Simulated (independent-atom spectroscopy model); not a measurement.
## Data sheet for ZrSiCuAs from an independent-atom model

Density 6.538 g/cm³ (from a DFT-relaxed cell); formula mass 258 g/mol; mass fractions Zr 35.4 %, Si 10.9 %, Cu 24.6 %, As 29.1 %.

**Neutron scattering length density.** Calculated from tabulated bound coherent scattering lengths (real part) and cross sections, with absorption scaled as 1/v; nuclear scattering only.

Wavelength 10 Å.

* Scattering length density: 3.91 × 10⁻⁶ Å⁻²
* Critical q: 0.0140 Å⁻¹
* Absorption coefficient: 0.734 cm⁻¹
* Incoherent coefficient: 0.00968 cm⁻¹
* N × coherent cross section (no crystal structure): 0.329 cm⁻¹
* 1/e length, absorption and incoherent: 13.5 mm
* X-ray scattering length density at Cu Kα (rₑNΣf₁, Henke): 48.7 × 10⁻⁶ Å⁻²

**Ion backscattering.** Simulated ion backscattering from a thin film (Rutherford cross sections with L'Ecuyer screening, mean atomic weights, no energy loss or resonances); ideal resolution, and atoms about as light as the ion give no peak.

Conditions: 1.5 MeV ⁴He ions, scattering angle 170°.

```csv
energy (keV),assignment,relative intensity,kinematic factor,cross section (b/sr)
849,Si,11.9,0.5657,0.439
1168,Cu,52.5,0.7785,1.94
1213,As,68.1,0.8087,2.51
1260,Zr,100.0,0.8401,3.69
```
